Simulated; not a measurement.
ZnCdSe₂:
```cif
data_CdSe2Zn
_chemical_formula_sum 'Zn1 Cd1 Se2'
_space_group_name_H-M_alt 'P 1'
_space_group_IT_number 1
_cell_length_a 7.21459
_cell_length_b 7.21459
_cell_length_c 7.21459
_cell_angle_alpha 33.262
_cell_angle_beta 33.262
_cell_angle_gamma 33.262
loop_
_space_group_symop_operation_xyz
  'x, y, z'
loop_
_atom_site_label
_atom_site_type_symbol
_atom_site_fract_x
_atom_site_fract_y
_atom_site_fract_z
_atom_site_occupancy
Zn1 Zn 0.49940 0.49940 0.49940 1
Cd1 Cd 0.00188 0.00188 0.00188 1
Se1 Se 0.13022 0.13022 0.13022 1
Se2 Se 0.61849 0.61849 0.61849 1
```

This is the PBEsol-relaxed structure.

**Question.** All from the unnamed program at the PBEsol level (PAW), unless another level is named. Give the Born charges (a third of the trace).

**Answer.** Zn +2.12, Cd +2.17, Se -2.15 to -2.14 e.

**Question.** Predict the electronic dielectric constant ε∞ (DFPT).

**Answer.** 7.93 (xx = yy), 7.94 (zz).

Space group R3m. The first step of the workflow began from a Materials Project structure, measured or hypothetical; the Crystallography Open Database copy checked does not list it. Whether it is the stable phase at ambient conditions was not checked. The PBEsol relaxation kept the symmetry of its start; its stability against distortions is not shown here. Scalar-relativistic: spin–orbit coupling is off unless named, which matters more the heavier the elements.

Potentials: the later of the program's two PAW sets.
